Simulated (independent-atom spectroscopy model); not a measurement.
Calculated: specular X-ray reflectivity by Parratt recursion with Névot-Croce roughness and Henke factors; no beam divergence or background; θ is the grazing angle of incidence, not 2θ. Photon energy 8047.8 eV (λ = 1.5406 Å).

Question: A film of TaN lies on GaAs (density 5.32 g/cm³, roughness 0.8 nm). What thickness, density and surface roughness give this curve?

```
θ (°)  log₁₀ R
  0.1    -0.02
 0.15    -0.02
  0.2    -0.03
 0.25    -0.04
  0.3    -0.06
 0.35    -0.08
  0.4    -0.11
 0.45    -0.18
  0.5    -0.54
 0.55    -1.12
  0.6    -1.13
 0.65    -2.02
  0.7    -1.86
 0.75    -1.77
  0.8    -2.34
 0.85    -3.07
  0.9    -2.45
 0.95    -2.53
    1    -3.21
 1.05    -3.83
  1.1    -3.13
 1.15    -3.18
  1.2    -3.79
 1.25    -4.99
  1.3    -3.88
 1.35    -3.81
  1.4    -4.26
 1.45    -6.44
  1.5    -4.72
 1.55    -4.48
  1.6    -4.76
 1.65    -5.78
  1.7    -5.76
 1.75    -5.22
  1.8    -5.33
 1.85    -5.93
  1.9    -6.87
 1.95    -6.07
    2    -5.99
 2.05    -6.34
  2.1    -7.16
 2.15    -7.00
  2.2    -6.75
 2.25    -6.92
  2.3    -7.45
 2.35    -7.84
  2.4    -7.59
 2.45    -7.62
  2.5    -7.95
 2.55    -8.43
```

Answer: The curve was made with thickness 19.3 nm, density 14.28 g/cm³ and roughness 0.97 nm. In a fit the fringe spacing fixes the thickness, the fringe contrast, and the critical angle where the film's is the higher one, the density, and the decay at high angle the roughness. Three successive clear minima on this grid, from 1.9° to 2.35°, give λ/(2Δsin θ) ≈ 20 nm without a refraction correction.
